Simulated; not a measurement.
The relaxed structure here is a generated cell of AlNi3: the first start was made by placing the elements on the sites of a structure type, and the end was not matched to a known phase here, so it may be hypothetical. Known forms of AlNi3 include space group No. 221.

One stationary structure of AlNi3. Space group I4/mmm (No. 139), AFLOW prototype A3B_tI8_139_bd_a (D0_22, as in TiAl3). All values below come from PBEsol (plane waves to 420 eV, PAW, scalar-relativistic).

```xyz
4
Lattice="-1.8002 1.8002 3.3789 1.8002 -1.8002 3.3789 1.8002 1.8002 -3.3789" Properties=species:S:1:pos:R:3 pbc="T T T"
Ni     0.0000     0.0000     3.3789
Ni     0.0000     1.8002     1.6894
Ni     1.8002     0.0000     1.6894
Al     0.0000     0.0000     0.0000
```

```json
{
 "volume_per_atom": "10.95 Å³",
 "band_gap": "zero (metallic)",
 "magnetic_moment": "zero (the starting moments vanished)",
 "shortest_distances": "Al–Ni 2.47 Å; Ni–Ni 2.47 Å",
 "k-mesh": "18×18×18"
}
```

Band energies at high-symmetry points (eV from the Fermi level; labels of this space group; no spin-orbit coupling), from −5 eV up to 3.7 eV:

| point | energies |
|---|---|
| Γ | -3.99 -3.69 -3.35 -3.19 -3.19 -2.55 -2.31 -2.31 -1.13 -0.92 -0.78 -0.78 -0.63 -0.51 0.03 1.82 |
| X | -4.05 -3.92 -2.87 -2.46 -2.24 -2.18 -1.95 -1.70 -1.41 -1.31 -1.29 -0.94 -0.85 -0.48 -0.37 -0.23 0.85 |
| P | -4.74 -4.74 -3.93 -2.76 -2.56 -2.56 -1.94 -1.92 -1.84 -1.84 -1.08 -1.08 -1.04 -1.02 -0.47 -0.31 0.54 0.54 |
| N | -3.84 -3.21 -2.96 -2.83 -2.68 -2.13 -2.06 -1.90 -1.84 -1.30 -0.97 -0.95 -0.93 -0.22 0.00 2.11 3.30 |
| M | -4.21 -3.83 -3.25 -3.25 -2.82 -1.69 -1.43 -1.29 -1.29 -0.61 -0.52 -0.22 -0.22 -0.19 0.03 0.36 0.36 |
| S | -3.46 -3.03 -2.85 -2.77 -2.29 -1.64 -1.59 -1.56 -1.37 -1.22 -0.84 -0.82 -0.24 0.00 0.08 3.37 |
| S0 | -3.46 -3.03 -2.85 -2.77 -2.29 -1.64 -1.59 -1.56 -1.37 -1.22 -0.84 -0.82 -0.24 0.00 0.08 3.37 |
| R | -4.98 -4.65 -4.15 -2.74 -2.73 -2.41 -2.40 -2.14 -1.68 -1.61 -1.35 -1.24 -0.82 -0.41 -0.39 -0.33 -0.20 0.87 |

No spin polarisation in the result: the starting moments vanished. A magnetic state may lie lower.

The run could not lose the symmetry of its start; a randomly shaken copy of 8 atoms returns to this structure.

All atoms sit on sites fixed by symmetry, so only the cell could relax.
